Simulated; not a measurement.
Simulated powder pattern, Mo Kα, λ = 0.71073 Å (kinematic, ideal powder, no thermal factors, no anomalous dispersion; the 30 strongest lines at most, above 1 %, up to 2θ = 45°):

```tsv
2θ (°)	I/Imax (%)
12.86	99
15.80	100
18.23	31
18.26	1.6
24.21	80
25.89	18
25.98	9.8
29.01	20
29.09	23
30.48	23
31.92	14
35.74	20
36.94	5.3
37.00	12
39.27	5.0
39.33	16
40.41	16
40.52	7.2
41.49	7.1
44.77	12
```

The pattern belongs to a structure relaxed with r²SCAN in a plane-wave PAW code.

Problem. Pick the material that matches.
A. IrO2, rutile
B. TiPbO3, P4mm (Ti on 1b, Pb on 1a, O on 2c, O on 1b)
C. FeBiO3, R3c (Fe on 6a, Bi on 6a, O on 18b)
D. TiPbO3, cubic perovskite

Solution. A, IrO2, rutile

Problem. Give the lattice parameters.

Solution. a = 4.487 Å, c = 3.162 Å.

Space group P4_2/mnm (rutile). Symmetry was held in the r²SCAN relaxation. The run is not spin-polarised. Spin–orbit coupling is left out wherever it is not named.

Potentials: the earlier of the program's two PAW sets. The files were generated under PBE; for other functionals the program regenerates the frozen cores, and for LDA and PBEsol the local potential too.
